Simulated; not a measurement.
## Data sheet: GeOs (DFT)

GeOs:
```xyz
2
Lattice="3.4870 0.0000 0.0000 -1.7435 3.0198 0.0000 0.0000 0.0000 2.9643" Properties=species:S:1:pos:R:3 pbc="T T T"
Os     0.0000     0.0000     0.0000
Ge     1.7435     1.0066     1.4822
```

Space group P-6m2 (No. 187); conventional cell a = 3.4870 Å, b = 3.4870 Å, c = 2.9643 Å, α = 90.00°, β = 90.00°, γ = 120.00°.

Method: PBEsol in a plane-wave PAW code. Geometry: relaxed at this level of theory. Other levels are named where they apply.

### Cell and energy

Volume per atom: 15.61 Å³
Density: 13.98 g/cm³
Formation energy from the elements (no fitted shifts): 0.27 eV/atom

### Electronic structure

- Electronic character: metallic (no gap)
- Density of states at the Fermi level: 0.60 states/eV per atom (mean over ±0.08 eV)
- Gap with spin–orbit coupling: none (metallic)

### Mechanics

Bulk modulus (Birch–Murnaghan fit): 211 GPa
Pressure derivative B′: 4.7
Elastic constants (relaxed ions, GPa): C11 = 180, C12 = 248, C13 = 181, C33 = 456, C44 = 138
Mechanical stability: unstable (C has a negative eigenvalue)

### Phonons

Highest zone-centre frequency: 258 cm⁻¹
Zone-centre stability: no imaginary mode at Γ

A made-up cell: these elements were put on the sites of a structure type; neither database checked (COD, Materials Project) lists it. Whether it is the stable phase at ambient conditions was not checked. The cell keeps a stress of up to 0.2 GPa. Symmetry was held in the PBEsol relaxation. No spin polarisation was allowed. As this level gives no gap, shear constants depend on the k-mesh and smearing (Fermi–Dirac, 0.1 eV here). As this level gives no gap, phonon frequencies hold no LO–TO term and depend on the k-mesh and smearing (Fermi–Dirac, 0.1 eV here). The references are the lowest solids computed at this level, not always the standard phases. Scalar-relativistic: spin–orbit coupling is off unless named, which matters more the heavier the elements.

Potentials: the earlier of the program's two PAW sets. The files were generated under PBE; for other functionals the program regenerates the frozen cores, and for LDA and PBEsol the local potential too.
